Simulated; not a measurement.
An input:

Input:
```yaml
crystal:
  lattice:
    - [-3.4324, 3.4324, 3.4324]
    - [3.4324, -3.4324, 3.4324]
    - [3.4324, 3.4324, -3.4324]
  atoms:
    - { symbol: Li, position: [0.0116, 0.5, 0.0] }
    - { symbol: Li, position: [0.5, 0.0, 0.5116] }
    - { symbol: Li, position: [0.0, 0.0116, 0.5] }
    - { symbol: Li, position: [0.9884, 0.9884, 0.9884] }
    - { symbol: Li, position: [0.4884, 0.4884, 0.4884] }
    - { symbol: Li, position: [0.0, 0.5116, 0.5] }
    - { symbol: Li, position: [0.5, 0.0, 0.0116] }
    - { symbol: Li, position: [0.5116, 0.5, 0.0] }
kpoints:
  mp_grid: { grid: [9, 9, 9] }
  band_path:
    path:
      - [[0.0, 0.0, 0.0], [0.5, -0.5, 0.5], [0.0, 0.0, 0.5], [0.0, 0.0, 0.0], [0.25, 0.25, 0.25], [0.5, -0.5, 0.5]]  # Γ-H-N-Γ-P-H
      - [[0.25, 0.25, 0.25], [0.0, 0.0, 0.5]]  # P-N
    npoints: 18
basis: { xc_grid: 2 }
hamiltonian:
  xc: pbesol
  pseudopotentials: { kind: paw }
scf:
  n_extra_bands: 16
  convergence: { dr2_threshold: 0.0000000001 }
  occupations: { method: gaussian, width: 0.1 }
checkpoint: { write: metal.run }
output:
  forces: true
  stress: true
  eigenvalues: true
  cutoff_correction: 700 eV
  dos:
    e_range: [-15.0, 12.0]
    de: 0.05
    nscf_kmesh: { grid: [13, 13, 13] }
    projected: { site_lists: { cell: [Li] } }
```

**Question.** How many symmetry operations and irreducible k-points will the run report?

**Answer.** 24 operations, 35 of 729 k-points.

**Question.** With a cutoff of 420 eV, how many plane waves at Γ?

**Answer.** 3103.

It took about 50 core-seconds (a rough figure) on shared server cores.

Space group I-43d (cI16). The workflow started from a Materials Project entry (that database holds measured and hypothetical structures alike); the Crystallography Open Database copy checked does not list it. It is not the phase usual at ambient conditions (space group No. 229). The cell was relaxed with PBEsol under the symmetry of its start; its stability against distortions is not shown here.

Potentials: the later of the program's two PAW sets.

The program is a plane-wave DFT code.
